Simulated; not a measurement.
ZrSiS:
```yaml
crystal:
  lattice:
    - [3.55310, 0.00000, 0.00000]
    - [0.00000, 3.55310, 0.00000]
    - [0.00000, 0.00000, 8.14013]
  atoms:
    - { symbol: Zr, position: [0.00000, 0.50000, 0.73082] }
    - { symbol: Zr, position: [0.50000, 0.00000, 0.26918] }
    - { symbol: Si, position: [0.00000, 0.00000, 0.00000] }
    - { symbol: Si, position: [0.50000, 0.50000, 0.00000] }
    - { symbol: S, position: [0.50000, 0.00000, 0.62191] }
    - { symbol: S, position: [0.00000, 0.50000, 0.37809] }
```

Relaxed with PBE. Special points in fractions of this cell's reciprocal vectors: Γ (0.000, 0.000, 0.000); X (0.000, 0.500, 0.000); M (0.500, 0.500, 0.000); Z (0.000, 0.000, 0.500); R (0.000, 0.500, 0.500); A (0.500, 0.500, 0.500).

Problem. List the band energies nearest the Fermi level at these points for the unnamed program at the PBE level (PAW).

Solution. In eV from the Fermi level; about four levels below and three above (degenerate sets whole), none deeper than 8.9 eV; points with the same levels are listed once.

```tsv
k	below	above
Γ	-2.26 -2.21 -2.21 -1.33	0.21 0.71 1.23 1.23
X	-1.96 -1.96 -0.65 -0.65	0.63 0.63 2.16 2.16
M	-3.89 -3.89 -2.23 -2.23	2.79 2.79 2.90 2.90
Z	-2.71 -2.71 -2.50 -2.13 -2.13	1.11 1.15 1.32
R	-2.03 -2.03 -0.44 -0.44	0.68 0.68 1.77 1.77
A	-3.70 -3.70 -2.22 -2.22	1.13 1.13 2.92 2.92
```

Space group P4/nmm. The workflow started from a Materials Project entry (that database holds measured and hypothetical structures alike); the Crystallography Open Database files this formula in space group No. 129, but the cells were not matched. Its standing as an ambient phase is unchecked. The PBE relaxation kept the symmetry of its start; whether a distortion lowers the energy is not shown. No spin polarisation was allowed. Scalar-relativistic: spin–orbit coupling is off unless named, which matters more the heavier the elements.

Potentials: the earlier of the program's two PAW sets.
